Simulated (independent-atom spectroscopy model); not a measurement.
Calculated thin-foil intensities (RBEB ionisation, xraylib yields and rates) for an ideal detector. Only a fixed set of main lines is modelled (Kα, Kβ; from Sc Lℓ, Lη, Lα, Lβ1-4,6,15, Lγ1-3; from Gd Mα and Mβ, which are rough), and Siegbahn partners within 80 eV are merged at their weighted mean. Lines under 0.5 % are left out. Conditions: 120 keV beam, spectrum up to 10 keV.

Q: Every element of the compound shows at least one peak. Which elements are present, and in what ratio?

```
energy (keV)  relative intensity
       0.957                 3.3
       0.984                 1.3
       1.098                62.4
       1.125                28.4
       1.193                 3.5
       1.239                39.5
       1.272                15.3
       2.050               100.0
       2.127                46.5
       5.546                 2.4
       6.269                57.3
       6.284                0.68
       6.940                 4.9
       6.977                25.2
       7.097                 6.9
       7.116                0.56
       7.367                 9.6
       8.105                 4.4
       8.266                 2.9
       8.413                 2.9
       9.243                51.6
       9.362                 5.9
       9.443                52.1
       9.975                0.57
```

In this model the signal per atom, relative to the largest, is 0.624 for the peak at 1.098, 0.573 for the peak at 6.269, 1.00 for the peak at 2.050.

A: TbGaPt. Assignments: 0.957 Ga Lℓ, 0.984 Ga Lη, 1.098 Ga Lα1,2, 1.125 Ga Lβ1, 1.193 Ga Lβ3,4, 1.239 Tb Mα1,2, 1.272 Tb Mβ, 2.050 Pt Mα1,2, 2.127 Pt Mβ, 5.546 Tb Lℓ, 6.269 Tb Lα1,2, 6.284 Tb Lη, 6.940 Tb Lβ4, 6.977 Tb Lβ1, 7.097 Tb Lβ3, 7.116 Tb Lβ6, 7.367 Tb Lβ2,15, 8.105 Tb Lγ1, 8.266 Pt Lℓ, 8.413 Tb Lγ2,3, 9.243 Ga Kα1,2, 9.362 Pt Lα2, 9.443 Pt Lα1, 9.975 Pt Lη. Intensity over signal per atom gives Ga 62.4/0.624 ≈ 100, Tb 57.3/0.573 ≈ 100, Pt 100.0/1.00 ≈ 100, in the ratio 1 : 1 : 1.
